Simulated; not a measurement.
Input and command of a calculation (plane waves; scalar-relativistic PAW potentials unless the input names others):

```yaml
crystal:
  lattice:
    - [3.3327817936, 0.0, 0.0]
    - [0.0, 3.3327817936, 0.0]
    - [0.0, 0.0, 3.3327817936]
  atoms:
    - { symbol: sc, position: [0.5, 0.5, 0.5] }
    - { symbol: Ir, position: [0.0, 0.0, 0.0] }
basis:
  ecutwfc: 420
kpoints:
  mp_grid: { grid: [14, 14, 14] }
hamiltonian:
  xc: pbe
scf:
  occupations: { method: gaussian, width: 0.1 }
  max_iter: 80
output:
  forces: true
  eigenvalues: true
  stress: true
```

```bash
dft run input.yaml --threads 1 --pin off --max-ram 2560MiB --backend cpu --events-out ev --progress --plain --runs-dir out
```

What will the program do with this input?

The program refuses it, because of an unknown element (crystal.atoms[0].symbol: "Sc" → "sc"). With the sound run's settings it is accepted.

Abridged log:
```
Error: YAML parse error: error: line 7 column 17: `sc` is not an element symbol (H … Og, case-exact)
 --> <input>:7:17
  |
5 |     - [0.0, 0.0, 3.3327817936]
6 |   atoms:
7 |     - { symbol: sc, position: [0.5, 0.5, 0.5] }
  |                 ^ `sc` is not an element symbol (H … Og, case-exact)
8 |     - { symbol: Ir, position: [0.0, 0.0, 0.0] }
9 | basis:
  |
```